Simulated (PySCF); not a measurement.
A molecule has these computed properties:

```
Item                                                                                                  Value
-----------------------------------------------------------------------------------------------  ----------
mean static polarisability (r2SCAN/def2-TZVPD, PySCF; gas phase, geometry r2SCAN-D4/def2-TZVPD)  42.8 bohr³
mean static polarisability (PBE0/def2-TZVPD, PySCF; gas phase, geometry r2SCAN-D4/def2-TZVPD)    42.3 bohr³
dipole moment (PBE0/def2-TZVPD, PySCF; gas phase, geometry r2SCAN-D4/def2-TZVPD)                     1.61 D
orbital gap (PBE0/def2-TZVPD, PySCF; gas phase, geometry r2SCAN-D4/def2-TZVPD)                      7.25 eV
highest occupied level (PBE0/def2-TZVPD, PySCF; gas phase, geometry r2SCAN-D4/def2-TZVPD)          -8.28 eV
orbital gap (r2SCAN/def2-TZVPD, PySCF; gas phase, geometry r2SCAN-D4/def2-TZVPD)                    6.11 eV
dipole moment (r2SCAN/def2-TZVPD, PySCF; gas phase, geometry r2SCAN-D4/def2-TZVPD)                   1.52 D
highest occupied level (r2SCAN/def2-TZVPD, PySCF; gas phase, geometry r2SCAN-D4/def2-TZVPD)        -7.32 eV
```

Question: Which substance is it?
A. FMg (SMILES [F][Mg], multiplicity 2)
B. CH4Mg (SMILES [CH3][MgH])
C. HClMg (SMILES [MgH][Cl])
D. Cl2Mg (SMILES [Cl][Mg][Cl])

Answer: C, HClMg (SMILES [MgH][Cl]). The others differ: Cl2Mg (SMILES [Cl][Mg][Cl]) has dipole moment 0.00 D (r2SCAN/def2-TZVPD, PySCF; gas phase, geometry B3LYP-D3(BJ)/def2-TZVP) and mean static polarisability 50.1 bohr³ (r2SCAN/def2-TZVPD, PySCF; gas phase, geometry B3LYP-D3(BJ)/def2-TZVP); FMg (SMILES [F][Mg], multiplicity 2) has dipole moment 3.26 D (PBE0/def2-TZVPD, PySCF; gas phase, geometry PBE0-D3(BJ)/def2-TZVPD) and mean static polarisability 51.9 bohr³ (PBE0/def2-TZVPD, PySCF; gas phase, geometry PBE0-D3(BJ)/def2-TZVPD); CH4Mg (SMILES [CH3][MgH]) has dipole moment 0.44 D (PBE0/def2-TZVPD, PySCF; gas phase, geometry PBE-D3(BJ)/def2-TZVP) and highest occupied level -6.77 eV (PBE0/def2-TZVPD, PySCF; gas phase, geometry PBE-D3(BJ)/def2-TZVP).
